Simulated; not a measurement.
An unnamed-code run. Input:

Unnamed-code input:
```yaml
crystal:
  lattice:
    - [2.0496521468, 1.1833672187, 10.5047740876]
    - [-2.0496521468, 1.1833672187, 10.5047740876]
    - [0.0, -2.3667344374, 10.5047740876]
  atoms:
    - { symbol: Ge, position: [0.3993012648, 0.3993012648, 0.3993012648] }
    - { symbol: Sb, position: [0.605683495, 0.605683495, 0.605683495] }
    - { symbol: Te, position: [0.0006695006, 0.0006695006, 0.0006695006] }
    - { symbol: Te, position: [0.2147408384, 0.2147408384, 0.2147408384] }
    - { symbol: Te, position: [0.7796219012, 0.7796219012, 0.7796219012] }
kpoints:
  mp_grid: { grid: [12, 12, 12] }
hamiltonian:
  xc: r2scan
  dispersion: d4
  pseudopotentials: { kind: paw }
scf:
  occupations: { method: gaussian, width: 0.05 }
relax:
  f_tol: 0.002
  max_steps: 60
  cell: { stress_tol: 0.008 }
output: { eigenvalues: true }
```

Output (shortened):

```
Relaxation: its limit of steps is 60 (relax.max_steps)
basis.fft_grid_basis auto: the FFT boxes are laid along the combinations [[1, 0, -1], [0, 1, -1], [0, 0, 1]] of the cell's own vectors, 4.099, 4.099 and 10.768 …
Pseudopotentials: kind: paw
Pseudopotential: Ge, paw, valence charge 14
Pseudopotential: Sb, paw, valence charge 15
Pseudopotential: Te, paw, valence charge 16
Functional definition: r2SCAN
Crystal: 5 atoms, lattice volume = 152.875 Å³
Basis set: ecut = 500 eV, 3909 PW (Γ), FFT grids on a1−a3, a2−a3, a3, exchange–correlation on 120×120×320 points (64 copies of the dense FFT grid, shifted against one another)
Bands: 47, of which v1, the nominal top of the filled ones, is band 39 counted from 1 (38 counted from 0)
Symmetry: 6 space group operations
Space group: R3m (ITA 160), of the structure as read, at distance tolerance 5.3e-5 Å
k-points: 189 of 1728 (time reversal used)
PAW frozen core: Ge, regenerated for the run's functional
PAW frozen core: Sb, regenerated for the run's functional
PAW frozen core: Te, regenerated for the run's functional
Initial wavefunctions: pseudopotential atomic-orbital guess
Eigensolver: davidson
Functional: x = r2scan, c = r2scan; τ floored in thin density (d = 2e-4 eV/Å³)
all-band conjugate gradients solve this SCF's bands
SCF 1 converged in 7 iterations: F = -31787.528488 eV  dr2 = 2.63e-8
relax step   1: F+E_penalty+E_count = -31787.52848750 eV  Δ(F+E_penalty+E_count) = +0.000e0 eV  max|allowed force component| = 5.850e-2 eV/Å  Δτ_max = 0.0000 Å  P = -0.053 GPa  Ω = 152.875 Å³  (7 SCF iters, dr2 threshold 1.00e-7 eV, accepted)
density extrapolation: transplant  |δρ|_rms = 1.614e-2 e/Å³  SAD shift = 1.937e-1 e/Å³
Crystal: 5 atoms, lattice volume = 150.210 Å³
Basis set: ecut = 500 eV, 3835 PW (Γ), FFT grids on a1−a3, a2−a3, a3, exchange–correlation on 120×120×320 points (64 copies of the dense FFT grid, shifted against one another)
Initial density: handed on by an earlier stage of this run
Initial wavefunctions: those handed on with the density
SCF 2 converged in 7 iterations: F = -31787.528616 eV  dr2 = 7.62e-8
relax step   2: F+E_penalty+E_count = -31787.52861625 eV  Δ(F+E_penalty+E_count) = -1.287e-4 eV  max|allowed force component| = 1.140e-1 eV/Å  Δτ_max = 0.0766 Å  P = +0.015 GPa  Ω = 150.210 Å³  energy of the carried Pulay correction = +3.295e-4 eV  (7 SCF …
density extrapolation: transplant  |δρ|_rms = 1.606e-2 e/Å³  SAD shift = 1.243e-1 e/Å³
Crystal: 5 atoms, lattice volume = 151.746 Å³
Basis set: ecut = 500 eV, 3895 PW (Γ), FFT grids on a1−a3, a2−a3, a3, exchange–correlation on 120×120×320 points (64 copies of the dense FFT grid, shifted against one another)
SCF 3 converged in 11 iterations: F = -31787.531764 eV  dr2 = 3.59e-13
relax step   3: F+E_penalty+E_count = -31787.53176360 eV  Δ(F+E_penalty+E_count) = -3.276e-3 eV  max|allowed force component| = 2.600e-2 eV/Å  Δτ_max = 0.0316 Å  P = -0.042 GPa  Ω = 151.746 Å³  energy of the carried Pulay correction = +1.389e-4 eV  (11 SCF iters, accepted)
density extrapolation: transplant  |δρ|_rms = 1.610e-2 e/Å³  SAD shift = 4.303e-2 e/Å³
Crystal: 5 atoms, lattice volume = 150.994 Å³
Basis set: ecut = 500 eV, 3865 PW (Γ), FFT grids on a1−a3, a2−a3, a3, exchange–correlation on 120×120×320 points (64 copies of the dense FFT grid, shifted against one another)
SCF 4 converged in 6 iterations: F = -31787.532282 eV  dr2 = 1.75e-8
relax step   4: F+E_penalty+E_count = -31787.53228186 eV  Δ(F+E_penalty+E_count) = -5.183e-4 eV  max|allowed force component| = 2.079e-2 eV/Å  Δτ_max = 0.0182 Å  P = +0.030 GPa  Ω = 150.994 Å³  energy of the carried Pulay correction = +2.320e-4 eV  (6 SCF …
density extrapolation: transplant  |δρ|_rms = 1.611e-2 e/Å³  SAD shift = 1.872e-2 e/Å³
Crystal: 5 atoms, lattice volume = 151.176 Å³
Basis set: ecut = 500 eV, 3877 PW (Γ), FFT grids on a1−a3, a2−a3, a3, exchange–correlation on 120×120×320 points (64 copies of the dense FFT grid, shifted against one another)
SCF 5 converged in 5 iterations: F = -31787.532304 eV  dr2 = 1.45e-8
relax step   5: F+E_penalty+E_count = -31787.53230385 eV  Δ(F+E_penalty+E_count) = -2.199e-5 eV  max|allowed force component| = 1.326e-2 eV/Å  Δτ_max = 0.0052 Å  P = -0.017 GPa  Ω = 151.176 Å³  energy of the carried Pulay correction = +2.094e-4 eV  (5 SCF …
density extrapolation: transplant  |δρ|_rms = 1.609e-2 e/Å³  SAD shift = 3.499e-3 e/Å³
Crystal: 5 atoms, lattice volume = 151.122 Å³
SCF 6 converged in 4 iterations: F = -31787.532329 eV  dr2 = 7.90e-9
relax step   6: F+E_penalty+E_count = -31787.53232931 eV  Δ(F+E_penalty+E_count) = -2.546e-5 eV  max|allowed force component| = 2.207e-3 eV/Å  Δτ_max = 0.0020 Å  P = +0.011 GPa  Ω = 151.122 Å³  energy of the carried Pulay correction = +2.161e-4 eV  (4 SCF …
density extrapolation: transplant  |δρ|_rms = 1.610e-2 e/Å³  SAD shift = 1.247e-3 e/Å³
Crystal: 5 atoms, lattice volume = 151.183 Å³
SCF 7 converged in 6 iterations: F = -31787.532321 eV  dr2 = 7.53e-11
relax step   7: F+E_penalty+E_count = -31787.53232081 eV  Δ(F+E_penalty+E_count) = +8.504e-6 eV  max|allowed force component| = 3.690e-3 eV/Å  Δτ_max = 0.0006 Å  P = -0.013 GPa  Ω = 151.183 Å³  energy of the carried Pulay correction = +2.085e-4 eV  (6 SCF …
density extrapolation: transplant  |δρ|_rms = 1.609e-2 e/Å³  SAD shift = 8.290e-4 e/Å³
Crystal: 5 atoms, lattice volume = 151.157 Å³
SCF 8 converged in 7 iterations: F = -31787.532326 eV  dr2 = 2.70e-13
relax step   8: F+E_penalty+E_count = -31787.53232647 eV  Δ(F+E_penalty+E_count) = +2.844e-6 eV  max|allowed force component| = 1.718e-4 eV/Å  Δτ_max = 0.0003 Å  P =  0.000 GPa  Ω = 151.157 Å³  energy of the carried Pulay correction = +2.118e-4 eV  (7 SCF iters, accepted)
Crystal: 5 atoms, lattice volume = 151.157 Å³
Initial wavefunctions: pseudopotential atomic-orbital guess (no wavefunctions were taken with the density)
SCF 9 converged in 7 iterations: F = -31787.532128 eV  dr2 = 5.49e-13
relax step   9: F+E_penalty+E_count = -31787.53212788 eV  Δ(F+E_penalty+E_count) = +1.986e-4 eV  max|allowed force component| = 1.698e-4 eV/Å  Δτ_max = 0.0000 Å  P = -0.001 GPa  Ω = 151.157 Å³  stress off target by 1.80e-3 GPa  SCF on the basis re-selected at …
SCF converged after 7 iterations
Free energy (F): -31787.532128 eV
Harris-Foulkes:  -31787.532128 eV  (|F-HF|=1.46e-11)
Internal energy: -31787.529193 eV  (E = F + TS)
E sigma→0 (E₀):  -31787.530661 eV
Entropy (-TS):   -0.002935 eV (-0.587 meV/atom)
Fermi energy:    8.800049 eV
--- Per-component energies (eV) ---
  E_band       = -1148.527291
  E_kinetic    = 855.319537
  E_local      = -7992.255804  (includes V_loc(G=0)·N_el)
  E_nonlocal   = -152.271695
  E_hartree    = 4305.745042
  E_xc         = -540.932473
  E_vxc        = -504.279556  (∫ρ·V_xc dr)
  E_paw        = -20690.656118  (= ΣΔE_a)
  E_vpaw       = -1997.701931  (= ΣTr[D̂ρ^β])
  E_aug_tail   = -0.000099  (compensation charges beyond the density's cutoff)
  E_vtau       = 31.172179  (kinetic-family band-sum trace: ∫τ·v_τ [+ j·A + Jᵃ·Aᵃ] dr)
  E_ewald      = -7571.971942
  E_disp       = -0.780479  (pairwise vdW)
  E_core_change = 0.274838  (= ΣΔE_core)
  E_smearing   = -0.002935  (= −TS)
  E_closure    = 0.000000  (closes the sum)
  Σ components = -31787.532128   (vs F -31787.532128, Δ=0.00e0)
--- Forces (eV/Å), atoms counted from 1 ---
  atom   1  Ge     0.00000000     0.00000000    -0.00002774
  atom   2  Sb     0.00000000     0.00000000    -0.00008013
  atom   3  Te     0.00000000     0.00000000    -0.00002177
  atom   4  Te     0.00000000     0.00000000    -0.00004043
  atom   5  Te     0.00000000     0.00000000     0.00016969
  max |Σ_I F_I| component: 3.80e-7 eV/Å
--- Stress (GPa, compression-positive) ---
       -0.000879       0.000000       0.000000
        0.000000      -0.000879       0.000000
        0.000000       0.000000      -0.001797
  P = ⅓ Tr σ = -0.0012 GPa (-0.012 kbar)
  The stress holds the Pulay correction. Without it, at fixed plane waves, as pw.x and ABINIT print it: P = -0.0211 GPa
  The stress includes an estimate of the error left by incomplete SCF convergence (largest component 0.0000 GPa).
--- Band table (eV; the first three rows and the last of 189) ---
  k-point 0: bands = ["-28.7588", "-28.7588", "-28.7495", "-28.7495", "-28.7475", "-28.7460", "-28.7409", "-28.7409", "-28.7174", "-28.7174", "-28.6882", "-28.6782", "-28.6782", "-28.6434", "-28.6434", "-21.3793", "-21.3733", "-21.3733", "-21.3651", …
  k-point 1: bands = ["-28.7588", "-28.7586", "-28.7496", "-28.7495", "-28.7474", "-28.7459", "-28.7410", "-28.7409", "-28.7174", "-28.7172", "-28.6881", "-28.6782", "-28.6782", "-28.6434", "-28.6432", "-21.3790", "-21.3738", "-21.3733", "-21.3651", …
  k-point 2: bands = ["-28.7588", "-28.7581", "-28.7498", "-28.7494", "-28.7471", "-28.7455", "-28.7411", "-28.7410", "-28.7174", "-28.7166", "-28.6878", "-28.6784", "-28.6782", "-28.6434", "-28.6426", "-21.3783", "-21.3750", "-21.3734", "-21.3652", …
  k-point 188: bands = ["-28.7588", "-28.7588", "-28.7495", "-28.7495", "-28.7475", "-28.7460", "-28.7409", "-28.7409", "-28.7174", "-28.7174", "-28.6882", "-28.6782", "-28.6782", "-28.6434", "-28.6434", "-21.3793", "-21.3733", "-21.3733", "-21.3651", …
  band table: 47 of 47 bands, residual norms ≤ 1.0e-3 eV
--- Relaxed structure (8 steps of the walk, 6 accepted, 1 SCFs on fresh bases) ---
  F+E_penalty+E_count = -31787.53212788 eV   max|allowed force component| = 1.698e-4 eV/Å   (the final SCF, on the basis selected at the relaxed cell)
to start a new deck from the relaxed geometry:
  cell:  # Å, volume = 151.1568 Å³
    - [2.052914514445728, 1.1852507475385303, 10.353691810801184]
    - [-2.052914514445728, 1.1852507475385303, 10.353691810801184]
    - [0.0, -2.3705014950770606, 10.353691810801184]
  atoms:
    - { symbol: Ge, position: [0.39960900056946375, 0.39960900056946375, 0.39960900056946375] }
    - { symbol: Sb, position: [0.6051183146529419, 0.6051183146529419, 0.6051183146529419] }
    - { symbol: Te, position: [0.0011224734559044662, 0.0011224734559044662, 0.0011224734559044662] }
    - { symbol: Te, position: [0.21331878959392467, 0.21331878959392467, 0.21331878959392467] }
    - { symbol: Te, position: [0.7808484217277656, 0.7808484217277656, 0.7808484217277656] }
```

Cost: around 26 core-minutes (rough) on shared cores.

The workflow started from a Materials Project entry (that database holds measured and hypothetical structures alike); the Crystallography Open Database copy checked does not list it. Its standing as an ambient phase is unchecked. The cell was relaxed with r²SCAN+D4 under the symmetry of its start; its stability against distortions is not shown here. Spin–orbit coupling is left out wherever it is not named.

Potentials: the later of the program's two PAW sets.

The unnamed code is a plane-wave DFT program.
